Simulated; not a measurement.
BN (P6_3mc) was relaxed and computed twice (plane waves, PAW), once with LDA and once with PBEsol.

```
                                                                                            run 1                                                      run 2
------------------------------------  -----------------------------------------------------------  ---------------------------------------------------------
cell                                  a = b = 2.5273 Å, c = 8.3088 Å, α = β = 90.00°, γ = 120.00°  a = b = 2.545 Å, c = 8.366 Å, α = β = 90.00°, γ = 120.00°
gap (eV)                                                                                     5.48                                                       5.37
ΔH_f (eV/atom)                                                                              -1.52                                                      -1.34
B₀ by P(V) fit (GPa)                                                                          402                                                        385
K_Hill (GPa)                                                                                  402                                                        386
G_Hill (GPa)                                                                                  404                                                        389
ε∞                                                                                           4.59                                                       4.66
ε0                                                                                           6.71                                                       6.88
highest Γ mode, no LO–TO term (cm⁻¹)                                                         1259                                                       1239
electron conductivity mass (mₑ)                                                              0.51                                                       0.50
Θ_D (K)                                                                                      1930                                                       1900
```

**Question.** Which run used which functional?

**Answer.** Run 1 is LDA, run 2 is PBEsol.

Built on a structure type that need not be the filed one of that space group: BN, P6_3mc (B on 2a, B on 2b, N on 2a, N on 2b). Not the usual ambient phase: BN, P6_3mc (B on 2a, B on 2b, N on 2a, N on 2b). All cells were relaxed under the symmetry of their starts (and spin orders); stability against distortions was not tested throughout.

Potentials: the later of the program's two PAW sets.

The program is a plane-wave DFT code.

Formation energies count from the lowest solids of the elements computed at the same level, not from gases.
